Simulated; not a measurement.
Crystals of one structure type (wurtzite) and one family of elements, relaxed and computed with an electronic-structure code at the r²SCAN level (PAW).

```json
[
 {"crystal": "BN", "V (Å³/atom)": "5.89", "B₀ by P(V) fit (GPa)": "390"},
 {"crystal": "AlN", "V (Å³/atom)": "10.40", "B₀ by P(V) fit (GPa)": "210"},
 {"crystal": "GaN", "V (Å³/atom)": "11.37", "B₀ by P(V) fit (GPa)": "196"},
 {"crystal": "BP", "V (Å³/atom)": "11.67", "B₀ by P(V) fit (GPa)": "169"},
 {"crystal": "BAs", "V (Å³/atom)": "13.66", "B₀ by P(V) fit (GPa)": "?"},
 {"crystal": "GaAs", "V (Å³/atom)": "22.73", "B₀ by P(V) fit (GPa)": "72.1"},
 {"crystal": "InP", "V (Å³/atom)": "25.77", "B₀ by P(V) fit (GPa)": "67.9"}
]
```

Q: Fit a straight line to ln B₀ against ln V and predict the withheld value.

A: Least squares on the 6 shown rows: ln B₀ = -1.23 × ln V + (8.188), with a scatter of 5.3 %. For BAs this gives 144. The run itself gave 141, a miss of 2.1 % of that.

Not the usual ambient phase: BN, wurtzite; BP, wurtzite; BAs, wurtzite; GaAs, wurtzite; InP, wurtzite. All cells were relaxed under the symmetry of their starts (and spin orders); stability against distortions was not tested throughout. Spin–orbit coupling is left out wherever it is not named.

Potentials: the earlier of the program's two PAW sets. The files were generated under PBE; for other functionals the program regenerates the frozen cores, and for LDA and PBEsol the local potential too.
